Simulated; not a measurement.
Q: FeBiO3 in space group R3c (No. 161; Fe on 6a, Bi on 6a, O on 18b) is relaxed with plane-wave PAW PBEsol. What lattice parameters of the conventional cell result?

A: a = 5.544 Å, c = 13.649 Å.

These are the values of the symmetrised cell.

Q: Give the free coordinates with the occupied sites.

A: In one choice of origin and axes:

```csv
atom,site,symmetry,x,y,z
Fe,6a,3.,0.0000,0.0000,0.2772
Bi,6a,3.,0.0000,0.0000,0.0039
O,18b,1,0.0172,0.4363,0.0473
```

Q: Is it a metal or does it have a gap at this level?

A: A gap of 0.85 eV.

Symmetry was held in the PBEsol relaxation, as lowered by the spin order. The final state is antiferromagnetic, chosen from 4 collinear starts compared on coarse meshes (ties went to the first, and starts can fall back to one state), not a proven ground state. Textbook magnetic order: antiferromagnetic. No Hubbard U is applied. Scalar-relativistic: spin–orbit coupling is off unless named, which matters more the heavier the elements.

Potentials: the earlier of the program's two PAW sets. The files were generated under PBE; for other functionals the program regenerates the frozen cores, and for LDA and PBEsol the local potential too.
